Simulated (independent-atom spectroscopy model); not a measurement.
## X-ray reflectivity of AlN / Al₂O₃ / Cu / SiO₂

Simulated: specular X-ray reflectivity by Parratt recursion with Névot-Croce roughness and Henke factors; no beam divergence or background; θ is the grazing angle of incidence, not 2θ. Photon energy 8047.8 eV; layers from the top.

```csv
layer,density (g/cm³),thickness (nm),roughness of its top (nm)
AlN,3.02,29.3,0.7
Al₂O₃,3.59,5.98,0.35
Cu,8.33,7.49,0.41
SiO₂,2.2,substrate,0.32
```

(θ (°), log₁₀ R): (0.070, 0.00), (0.090, 0.00), (0.110, -0.01), (0.130, -0.01), (0.150, -0.01), (0.170, -0.01), (0.190, -0.01), (0.210, -0.02), (0.230, -0.03), (0.250, -0.05), (0.270, -0.37), (0.290, -0.14), (0.310, -0.16), (0.330, -0.39), (0.350, -0.38), (0.370, -0.32), (0.390, -0.46), (0.410, -0.78), (0.430, -0.80), (0.450, -0.72), (0.470, -0.85), (0.490, -1.21), (0.510, -1.44), (0.530, -1.29), (0.550, -1.29), (0.570, -1.55), (0.590, -2.10), (0.610, -2.28), (0.630, -2.05), (0.650, -2.12), (0.670, -2.60), (0.690, -3.91), (0.710, -3.04), (0.730, -2.91), (0.750, -3.57), (0.770, -3.38), (0.790, -2.60), (0.810, -2.36), (0.830, -2.42), (0.850, -2.68)

The reflectivity stays below one half from 0.33° on. Away from its ends the grid shows 7 minima deeper than 0.02 in log₁₀ R, and log₁₀ R is -2.7 at 0.85°.
